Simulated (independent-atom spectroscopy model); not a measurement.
Ti₃O: neutron scattering length density

Material: Ti₃O, density 4.831 g/cm³ (from a cell in the Crystallography Open Database). Computed from tabulated neutron scattering lengths and cross sections; absorption goes as the wavelength, and magnetic scattering is left out.

Wavelength 1 Å.

- Scattering length density: -0.784 × 10⁻⁶ Å⁻²
- Critical q: none (negative SLD)
- Absorption coefficient: 0.185 cm⁻¹
- Incoherent coefficient: 0.157 cm⁻¹
- N × coherent cross section (no crystal structure): 0.158 cm⁻¹
- 1/e length, absorption and incoherent: 29.2 mm
- X-ray scattering length density at Cu Kα (rₑNΣf₁, Henke): 38.4 × 10⁻⁶ Å⁻²
